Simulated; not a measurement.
Input and command of a plane-wave DFT calculation:

```yaml
crystal:
  lattice:
    - [0.0, 2.5520075155, 2.5520075155]
    - [2.5520075155, 0.0, 2.5520075155]
    - [2.5520075155, 2.5520075155, 0.0]
  atoms:
    - { symbol: Sc, position: [0.0, 0.0, 0.0] }
    - { symbol: Ir, position: [0.5, 0.5, 0.5] }
basis:
  ecutwfc: 420
kpoints:
  mp_grid: { grid: [6, 6, 6] }
hamiltonian:
  xc: pbe
scf:
  occupations: { method: gaussian, width: 0.1 }
  lower_state_search: "off"
output:
  forces: true
  stress: true
  eigenvalues: true
relax:
  adjacent_minimum: "off"
  f_tol: 0.04
  max_steps: 70
  cell: { stress_tol: 0.4 }
```

```bash
dft run input.yaml --threads 1 --pin off --max-ram 2560MiB --backend cpu --events-out ev --progress --plain --runs-dir out
```

Processor: Intel(R) Xeon(R) Platinum 8259CL CPU @ 2.50GHz (Skylake/Cascade Lake), 1 thread, on a host shared with other jobs.

Estimate time, memory and problem size.

About 6.2 s on 1 thread of Intel(R) Xeon(R) Platinum 8259CL CPU @ 2.50GHz (Skylake/Cascade Lake) (shared host), peak memory 0.38 GiB. It solves 18 bands at 16 k points (the mesh reduced by the symmetry that the task leaves, which can be less than the crystal's) with about 749 plane waves (on the last cell), in 24 SCF iterations over 4 ionic steps.
